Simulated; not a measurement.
SiO$_{2}$ in space group C222_1 (No. 20; Si on 8c, O on 8c, O on 4b, O on 4a) under volume change, DFT-r²SCAN with PAW potentials, shape and atoms relaxed at each volume.

```json
[
 {"V (Å³/atom)": "13.534", "E − E(relaxed) (meV/atom)": "8.6", "P (GPa)": "2.29", "gap on the k-mesh (eV)": "6.51"},
 {"V (Å³/atom)": "13.980", "E − E(relaxed) (meV/atom)": "3.6", "P (GPa)": "1.38", "gap on the k-mesh (eV)": "6.45"},
 {"V (Å³/atom)": "14.426", "E − E(relaxed) (meV/atom)": "0.9", "P (GPa)": "0.63", "gap on the k-mesh (eV)": "6.39"},
 {"V (Å³/atom)": "14.872", "E − E(relaxed) (meV/atom)": "0.0", "P (GPa)": "0.00", "gap on the k-mesh (eV)": "6.33"},
 {"V (Å³/atom)": "15.318", "E − E(relaxed) (meV/atom)": "0.7", "P (GPa)": "-0.51", "gap on the k-mesh (eV)": "6.27"},
 {"V (Å³/atom)": "15.765", "E − E(relaxed) (meV/atom)": "2.7", "P (GPa)": "-0.94", "gap on the k-mesh (eV)": "6.19"},
 {"V (Å³/atom)": "16.211", "E − E(relaxed) (meV/atom)": "5.8", "P (GPa)": "-1.29", "gap on the k-mesh (eV)": "6.11"}
]
```

What does a third-order Birch–Murnaghan fit give for V₀, B₀ and B′?

V₀ = 14.87 Å³/atom, B₀ = 18.9 GPa, B′ = 5.3.

How does the gap respond to pressure near equilibrium?

dE_g/d ln V ≈ -2.2 eV, so dE_g/dP = −(dE_g/d ln V)/B₀ ≈ 120 meV/GPa (for the gap sampled on this mesh).

The workflow started from a Materials Project entry (that database holds measured and hypothetical structures alike); the Crystallography Open Database files this formula in space group No. 20, but the cells were not matched. It is not the phase usual at ambient conditions (α-quartz, space group No. 152 or its mirror image No. 154). The r²SCAN relaxation kept the symmetry of its start; its stability against distortions is not shown here.

Potentials: the later of the program's two PAW sets.
